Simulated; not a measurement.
## Competing defect configurations in spinel ZnGa2O4, charge −1

Calculated with an electronic-structure code (density functional theory, PAW, plane waves); no spin–orbit coupling unless a column names it. Supercell TiGa15O32Zn7, charge −1, a = 8.340 Å, b = 8.340 Å, c = 8.340 Å, α = 90.00°, β = 90.00°, γ = 90.00°, the single k point (¼, ¼, ¼) without its symmetry partners. All starts hold the same atoms, so total energies compare directly. Each was relaxed with PBEsol in a fixed cell; other functionals are single points on PBEsol atoms.

Starts (places in fractions of the cell):
- start 1: Ti started on a Zn site and a Ga vacancy, 3.46 Å apart on the ideal sites at (0.875, 0.375, 0.375; 0.750, 0.250, 0.000)
- start 2: Ti started on a Zn site and a Ga vacancy, 5.42 Å apart on the ideal sites at (0.875, 0.375, 0.375; 0.500, 0.000, 0.000)

**Question.** Which start is likely to end lowest, and by about how much?

**Answer.** PBEsol: start 1, by 0.50 eV over the next; HSE06: start 1, by 0.49 eV over the next.

```tsv
start	PBEsol energy above the lowest (eV)	HSE06 energy above the lowest (eV)	moment (μB; PBEsol, HSE06)	nearest atoms at the end (Å)
start 1	0.00	0.00	0 (no spin)	O 1.77, O 1.84, O 1.84, O 1.88
start 2	0.50	0.49	0 (no spin)	O 1.79, O 1.84, O 1.84, O 1.84
```

The functionals agree on the lowest. By HSE06 the Boltzmann weight of the second against the lowest is about 0.003 at 1000 K, before site counts and vibrations.

Nearest atoms count from the first placed atom, else from the first vacant site. Each end is a point of small forces, not tested as a minimum, and a lower structure may exist that no start reached.

Wall time of the runs with 55 atoms in the input: PBEsol relaxation (2 runs), 9.5 to 9.6 s each; HSE06 single point (2 runs), 20 s each. They ran on one NVIDIA H100 GPU, with 4 threads of AMD EPYC 7R13. Launch command: `dft run in.yaml --threads 4 --pin off --max-ram 42750MiB --runs-dir r --events-out ev --progress --plain --backend cuda --devices 0, --max-vram 37GiB`. Each time covers all that its run computed. The hosts were shared, and the program was a development build.
